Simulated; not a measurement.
Input, command and steps of a relaxation.

```yaml
crystal:
  lattice:
    - [1.659118075, 0.9578922672, 5.0109610103]
    - [-1.659118075, 0.9578922672, 5.0109610103]
    - [0.0, -1.9157845344, 5.0109610103]
  atoms:
    - { symbol: Ta, position: [0.75, 0.75, 0.75] }
    - { symbol: Ta, position: [0.25, 0.25, 0.25] }
    - { symbol: Rh, position: [0.0, 0.0, 0.0] }
basis:
  ecutwfc: 420
kpoints:
  mp_grid: { grid: [6, 6, 6] }
hamiltonian:
  xc: pbe
scf:
  occupations: { method: gaussian, width: 0.1 }
  lower_state_search: "off"
output:
  forces: true
  stress: true
  eigenvalues: true
relax:
  adjacent_minimum: "off"
  f_tol: 0.04
  max_steps: 70
  cell: { stress_tol: 0.4 }
```

```bash
dft run input.yaml --threads 1 --pin off --max-ram 2560MiB --backend cpu --events-out ev --progress --plain --runs-dir out
```

Computed with DFT PBE, scalar-relativistic, plane waves, PAW.

Of 20 frames 10 are shown, positions in Å and forces in eV/Å; the SCF threshold varies from step to step. Steps run on the plane waves of an earlier cell, with a Pulay correction in the pressure. The basis is chosen afresh for the last frame, the zero of the energies, and at times for earlier ones too; energy and pressure step there, also at an unchanged geometry. Here that happened at step 15 (-76 meV/atom, 4.9 GPa); the frames before carry an error of that size. The mark taken_back stands on steps that the optimiser undid.

```xyz
3
Lattice="1.6591 0.9579 5.0110 -1.6591 0.9579 5.0110 0.0000 -1.9158 5.0110" Properties=species:S:1:pos:R:3:forces:R:3 pbc="T T T" step=1 free_energy_over_end_meV_per_atom=1839.68 pressure_GPa=78.58
Ta    0.0000    0.0000   11.2747    0.0000    0.0000    8.6470
Ta    0.0000    0.0000    3.7582    0.0000    0.0000   -8.6470
Rh    0.0000    0.0000    0.0000    0.0000    0.0000    0.0000
3
Lattice="1.6934 0.9777 5.1291 -1.6934 0.9777 5.1291 0.0000 -1.9554 5.1291" Properties=species:S:1:pos:R:3:forces:R:3 pbc="T T T" step=3 free_energy_over_end_meV_per_atom=686.69 pressure_GPa=20.06 taken_back
Ta    0.0000    0.0000   11.9434    0.0000    0.0000   -1.7192
Ta    0.0000    0.0000    3.4439    0.0000    0.0000    1.7192
Rh    0.0000    0.0000    0.0000    0.0000    0.0000    0.0000
3
Lattice="1.7202 0.9932 5.3995 -1.7202 0.9932 5.3995 0.0000 -1.9863 5.3995" Properties=species:S:1:pos:R:3:forces:R:3 pbc="T T T" step=5 free_energy_over_end_meV_per_atom=550.19 pressure_GPa=1.10
Ta    0.0000    0.0000   12.5228    0.0000    0.0000   -0.3701
Ta    0.0000    0.0000    3.6755    0.0000    0.0000    0.3701
Rh    0.0000    0.0000    0.0000    0.0000    0.0000    0.0000
3
Lattice="1.6517 0.9536 5.8250 -1.6517 0.9536 5.8250 0.0000 -1.9072 5.8250" Properties=species:S:1:pos:R:3:forces:R:3 pbc="T T T" step=7 free_energy_over_end_meV_per_atom=423.28 pressure_GPa=-3.13
Ta    0.0000    0.0000   13.5441    0.0000    0.0000    0.0017
Ta    0.0000    0.0000    3.9310    0.0000    0.0000   -0.0017
Rh    0.0000    0.0000    0.0000    0.0000    0.0000    0.0000
3
Lattice="1.5528 0.8965 6.3144 -1.5528 0.8965 6.3144 0.0000 -1.7931 6.3144" Properties=species:S:1:pos:R:3:forces:R:3 pbc="T T T" step=9 free_energy_over_end_meV_per_atom=191.72 pressure_GPa=-3.15
Ta    0.0000    0.0000   14.6678    0.0000    0.0000   -0.1221
Ta    0.0000    0.0000    4.2755    0.0000    0.0000    0.1221
Rh    0.0000    0.0000    0.0000    0.0000    0.0000    0.0000
3
Lattice="1.4823 0.8558 6.6209 -1.4823 0.8558 6.6209 0.0000 -1.7116 6.6209" Properties=species:S:1:pos:R:3:forces:R:3 pbc="T T T" step=12 free_energy_over_end_meV_per_atom=126.34 pressure_GPa=-0.34
Ta    0.0000    0.0000   15.3586    0.0000    0.0000   -0.1103
Ta    0.0000    0.0000    4.5040    0.0000    0.0000    0.1103
Rh    0.0000    0.0000    0.0000    0.0000    0.0000    0.0000
3
Lattice="1.4705 0.8490 6.6759 -1.4705 0.8490 6.6759 0.0000 -1.6980 6.6759" Properties=species:S:1:pos:R:3:forces:R:3 pbc="T T T" step=14 free_energy_over_end_meV_per_atom=124.13 pressure_GPa=0.01
Ta    0.0000    0.0000   15.4781    0.0000    0.0000   -0.0039
Ta    0.0000    0.0000    4.5495    0.0000    0.0000    0.0039
Rh    0.0000    0.0000    0.0000    0.0000    0.0000    0.0000
3
Lattice="1.4498 0.8370 6.8973 -1.4498 0.8370 6.8973 0.0000 -1.6741 6.8973" Properties=species:S:1:pos:R:3:forces:R:3 pbc="T T T" step=16 free_energy_over_end_meV_per_atom=11.11 pressure_GPa=2.12
Ta    0.0000    0.0000   15.9839    0.0000    0.0000    0.0655
Ta    0.0000    0.0000    4.7080    0.0000    0.0000   -0.0655
Rh    0.0000    0.0000    0.0000    0.0000    0.0000    0.0000
3
Lattice="1.4407 0.8318 7.0555 -1.4407 0.8318 7.0555 0.0000 -1.6636 7.0555" Properties=species:S:1:pos:R:3:forces:R:3 pbc="T T T" step=18 free_energy_over_end_meV_per_atom=0.75 pressure_GPa=-0.86
Ta    0.0000    0.0000   16.3525    0.0000    0.0000   -0.0868
Ta    0.0000    0.0000    4.8139    0.0000    0.0000    0.0868
Rh    0.0000    0.0000    0.0000    0.0000    0.0000    0.0000
3
Lattice="1.4361 0.8291 7.0678 -1.4361 0.8291 7.0678 0.0000 -1.6582 7.0678" Properties=species:S:1:pos:R:3:forces:R:3 pbc="T T T" step=20 free_energy_over_end_meV_per_atom=0.00 pressure_GPa=0.12
Ta    0.0000    0.0000   16.3755    0.0000    0.0000    0.0236
Ta    0.0000    0.0000    4.8278    0.0000    0.0000   -0.0236
Rh    0.0000    0.0000    0.0000    0.0000    0.0000    0.0000
```

The start puts this composition into another compound's structure type, which needn't suit it. At the end the space group is R-3m (tolerance 0.05 Å).

It took 55 s on 1 thread of Arm Neoverse V1 (shared host), peak memory 0.35 GiB.

The k mesh is coarse. Spin–orbit coupling is left out, which can shift energies with elements as heavy as these.